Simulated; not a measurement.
CsI (CsCl type), relaxed and computed with several functionals (plane waves, PAW). Much of their spread follows the volume that each gives.

```tsv
functional	V (Å³/atom)	B₀ by P(V) fit (GPa)
PBE	50.80	9.9
PBEsol	45.78	?
HSE06	49.84	10.5
LDA	42.63	17.0
r²SCAN	49.01	12.1
```

Task: Fit a straight line to ln B₀ against ln V and predict the withheld value.

Result: Least squares on the 4 shown rows: ln B₀ = -2.98 × ln V + (14.026), with a scatter of 4 %. For PBEsol this gives 13.9. The run itself gave 12.8, outside the scatter: the line misses something about this case.

All cells were relaxed under the symmetry of their starts (and spin orders); stability against distortions was not tested throughout. Scalar-relativistic: spin–orbit coupling is off unless named, which matters more the heavier the elements.

Potentials: the later of the program's two PAW sets.

The program is a plane-wave DFT code.
